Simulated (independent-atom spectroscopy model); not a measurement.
Angle-resolved photoemission from 10 nm SrTiO₃ on MgO

Simulated: angle-resolved photoelectron peak ratio of a uniform film on a substrate, with effective attenuation lengths from TPP-2M inelastic mean free paths (nominal band gaps) corrected for elastic scattering by the single-scattering albedo, Dirac-Hartree-Slater cross sections, magic-angle geometry in the dipole approximation. Angles are from the surface normal. Film SrTiO₃ (4.85 g/cm³) on MgO (3.58 g/cm³), photon energy 9251.7 eV, peaks Ti 1s (film) and Mg 1s (substrate).

Attenuation lengths: 5.96 nm for the film peak in the film, 10.2 nm for the substrate peak in the film and 12.8 nm in the substrate.

The ratio is R = R∞·[1 − exp(−d/(L_f cos θ))]/exp(−d/(L_s cos θ)), with L_f and L_s the first two lengths and R∞ = 1.387 the ratio of the bulk signals, which holds the third.

| emission angle (°) | film/substrate ratio |
| --- | --- |
| 0 | 2.99 |
| 10 | 3.06 |
| 20 | 3.26 |
| 30 | 3.66 |
| 40 | 4.40 |
| 45 | 5.00 |
| 50 | 5.87 |
| 55 | 7.19 |
